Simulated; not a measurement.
## CmSb (CsCl-type structure)

Method: r²SCAN, scalar-relativistic; collinear spin; PAW, 500 eV, Γ-centred 10×10×10 mesh, 0.05 eV Gaussian smearing. The datasets are the program's generated set soft_2.

```
Cm Sb
1.0
     3.83834    0.00000    0.00000
     0.00000    3.83834    0.00000
     0.00000    0.00000    3.83834
Cm Sb
1 1
Direct
  0.00000 0.00000 0.00000
  0.50000 0.50000 0.50000
```

This is a trial structure: such lanthanide and actinide compounds mostly take the rock-salt structure.

The geometry is fixed. Moments are started on Cm in several ways. q is the propagation vector of an order in a doubled cell, in units of this cell's reciprocal vectors; doubled cells take an equivalent mesh or are counted from a ferromagnetic run in the same cell, unless said otherwise. Energies count from the first row, the state in which the cell was relaxed.

The starts:
- ferromagnetic
- no spin polarisation
- antiparallel, q = (0, 0, 1/2)
- antiparallel, q = (0, 1/2, 1/2)
- antiparallel, q = (1/2, 1/2, 1/2)

Task: Which start ends lowest?

Result: Lowest: ferromagnetic.

| start | largest typed moment (μB) | ΔE (meV/atom) | gap on the mesh (eV) | P (GPa) | final spin moments (μB) |
| --- | --- | --- | --- | --- | --- |
| ferromagnetic | 7.69 | 0.0 | metal | -0.1 | Cm 6.98; Sb -0.20 |
| no spin polarisation | 0.00 | 2702.8 | metal | -1.5 | none |
| antiparallel, q = (0, 0, 1/2) | 7.00 | 21.6 | metal | 0.1 | Cm 7.03, -7.03 |
| antiparallel, q = (0, 1/2, 1/2) | 7.00 | 34.5 | metal | 0.4 | Cm 6.89, -6.89 |
| antiparallel, q = (1/2, 1/2, 1/2) | 7.00 | 35.3 | metal | 0.6 | Cm 6.95, -6.95 |

The program noted a lower state or an instability beside: antiparallel, q = (0, 0, 1/2); antiparallel, q = (0, 1/2, 1/2); antiparallel, q = (1/2, 1/2, 1/2). The lower rows of the table may be what it saw.

The row without spin polarisation prices the pairing of the open shell's electrons, not a magnetic ordering energy.

Only orders that fit these small cells were tried, so the real crystal's order may be another.

Hund's first rule gives Cm³⁺ with 7 f electrons 7 unpaired spins, a spin moment of 7 μB; the run has 6.98 μB on Cm (atomic spheres) and 7.17 f electrons on orthogonalised orbitals. The moment is close to the ion's, so in this run the shell is localised and nearly fully polarised.

Without a U the 5f levels of Cm lie too near the Fermi level, so their share of the states there, and what hangs on it, is overstated. Scalar-relativistic only: spin–orbit splittings of the heavy atoms' levels are missing. The run wasn't fully tested for a lower electronic state. Site moments are of spin, integrated over atomic spheres.

Timing: 7 of the runs behind this (inputs of 2 to 4 atoms) took 17 to 54 s of wall time each (median 27 s), on 2 threads (processor not recorded). The program was a development build.
